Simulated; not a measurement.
Formation energies at 0 K from DFT-r²SCAN with PAW potentials, against the elements in the same set-up, with no fitted corrections:

```
phase                                         ΔH_f (eV/atom)
--------------------------------------------  --------------
NaCl3, A15 (Cr3Si type)                               -0.706
Na3Cl, P4/mmm (Na on 1b, Na on 2h, Cl on 1a)          -0.882
```

### Question
Is NaCl, rock salt stable against these phases and the elements? Estimate its formation energy too.

### Answer
Its ΔH_f is -2.044 eV/atom. The lowest competing mixture is 0.50 NaCl3 + 0.50 Na3Cl (fractions of atoms) at -0.794 eV/atom, so it lies 1250 meV/atom below it and is stable within this set. The full set behind this holds at least three quarters of the ordered compounds of these elements in the selection from the Crystallography Open Database that was checked; others could change the result.

Standing as an ambient phase not checked: NaCl3, A15 (Cr3Si type); Na3Cl, P4/mmm (Na on 1b, Na on 2h, Cl on 1a). Unstable at this level: NaCl3, A15 (Cr3Si type). All cells were relaxed under the symmetry of their starts (and spin orders); stability against distortions was not tested throughout.

Potentials: the later of the program's two PAW sets.

Formation energies count from the lowest solids of the elements computed at the same level, not from gases.
